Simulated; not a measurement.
How far is this Zn2P from the hull?

Level of theory: DFT PBE, scalar-relativistic, plane waves, PAW. All cells share a 420 eV cutoff and Γ-centred k meshes spaced at most about 0.3 Å⁻¹ (about 0.25 or finer for metals, 2π included). No spin polarisation.

The zero of energy is the elements' standard structures at the same level; no fitted shifts are applied. The references include black phosphorus.

All energies are static (0 K, no zero-point motion). The reference form of P is held partly by dispersion forces, which this level lacks.

The competitors are the elements and 2 reference phases of this chemical system (from databases or known types: Zn3P2, ZnP2), relaxed at the same level; other known phases may be missing.

The candidate was reached from: ZnF2 type (P4_2/mnm).

```
CELL_PARAMETERS angstrom
5.60487 0.00000 0.00000
0.00000 5.60487 0.00000
0.00000 0.00000 3.84184
ATOMIC_POSITIONS crystal
Zn 0.30443 0.30443 0.00000
Zn 0.19557 0.80443 0.50000
Zn 0.69557 0.69557 0.00000
Zn 0.80443 0.19557 0.50000
P 0.00000 0.00000 0.00000
P 0.50000 0.50000 0.50000
```

The lowest competing mixture at this composition:

| phase | space group | source | share of atoms | ΔE_f (eV/atom) |
| --- | --- | --- | --- | --- |
| Zn | - | element | 0.1667 | -0.0039 |
| Zn3P2 | P4_2/nmc (No. 137) | Materials Project | 0.8333 | -0.208 |

The lowest database cell of Zn (-0.0039) lies slightly below the reference, hence the non-zero entry.

Question: What are the hull's energy here, the candidate's formation energy and its margin?

Answer: The hull lies at -0.174 eV/atom, the weighted sum of the last column. The candidate has 0.118 eV/atom, which is 0.29 eV/atom above it. The candidate matches no cell in the subsets of the Crystallography Open Database and the Materials Project at hand. The margin is far too high for a likely synthesis. It has the anti-rutile type.
